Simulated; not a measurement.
TiS₂:
```
CELL_PARAMETERS angstrom
      3.41483     0.00000     0.00000
     -1.70742     2.95733     0.00000
      0.00000     0.00000     5.78888
ATOMIC_POSITIONS crystal
  Ti 0.00000 0.00000 0.00000
  S  0.33333 0.66667 0.24214
  S  0.66667 0.33333 0.75786
```

Tensor components refer to the Cartesian frame of this cell.

Problem. Give the high-frequency dielectric tensor and the Born effective charge tensors of the independent atoms from DFPT, r²SCAN+D4 in a plane-wave PAW code.

Solution. 
ε∞:
```
19.9  0.00  0.00
0.00  19.9  0.00
0.00  0.00  7.41
```
Z* of atom 1 (Ti), rows: field, columns: displacement, in e:
```
8.05  0.00  0.00
0.00  8.05  0.00
0.00  0.00  1.95
```
Z* of atom 2 (S), rows: field, columns: displacement, in e:
```
-4.03   0.00   0.00
 0.00  -4.03   0.00
 0.00   0.00  -0.97
```

Static charges for comparison (Bader): Ti1 +1.86, S2 -0.93 e. Born charges measure polarisation by displacement and can exceed these by far.

Space group P-3m1 (CdI2 type). Symmetry was held in the r²SCAN+D4 relaxation; phonons on a q-mesh show no instability. No spin polarisation was allowed.

Potentials: the later of the program's two PAW sets.
